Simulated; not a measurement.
Nb2OSSe:
```xyz
5
Lattice="4.1050 0.0000 0.0000 0.0000 4.1050 0.0000 0.0000 0.0000 33.0000" Properties=species:S:1:pos:R:3 pbc="T T F"
O      0.0000     0.0000    16.9423
Nb     0.0000     2.0525    16.5808
Nb     2.0525     0.0000    16.5808
Se     2.0525     2.0525    14.8147
S      2.0525     2.0525    18.1853
```
The run is spin-polarised; directions of the spins, atom by atom: 0 ↑ ↓ 0 0.
Free-standing layer in the xy plane with vacuum along z and no interaction between images.

Relaxed with r²SCAN+D4. Special points in fractions of this cell's reciprocal vectors: M (0.500, 0.500, 0.000); Γ (0.000, 0.000, 0.000); X (0.000, 0.500, 0.000).

Problem. List the band energies nearest the Fermi level at these points for plane-wave PAW r²SCAN+D4.

Solution. In eV from the Fermi level; about four levels below and three above (degenerate sets whole), none deeper than 8.9 eV; points with the same levels are listed once.

```tsv
k	below	above
M ↑	-3.25 -3.17 -1.53 -0.81	0.38 1.63 2.12
Γ ↑	-2.45 -2.43 -2.00 -0.56	0.87 1.21 1.55
X ↑	-3.04 -2.76 -0.61 -0.48	0.85 0.85 1.58
X ↓	-3.06 -2.79 -0.55 -0.53	0.31 0.99 1.82
```

Space group P4mm (V2Se2O-type). The layer was typed in or built on a layer type; whether it exists free-standing was not checked. Symmetry was held in the r²SCAN+D4 relaxation, as lowered by the spin order; whether a distortion lowers the energy is not shown. Spin order of the final state: antiferromagnetic, chosen from 3 collinear starts compared on coarse meshes (ties went to the first, and starts can fall back to one state), not a proven ground state. Other orbital occupations within this spin state were not tried. No Hubbard U is applied. Point labels and valley counts follow the cell and symmetry of the run, lower than the named group. Scalar-relativistic: spin–orbit coupling is off unless named, which matters more the heavier the elements.

Potentials: the later of the program's two PAW sets.
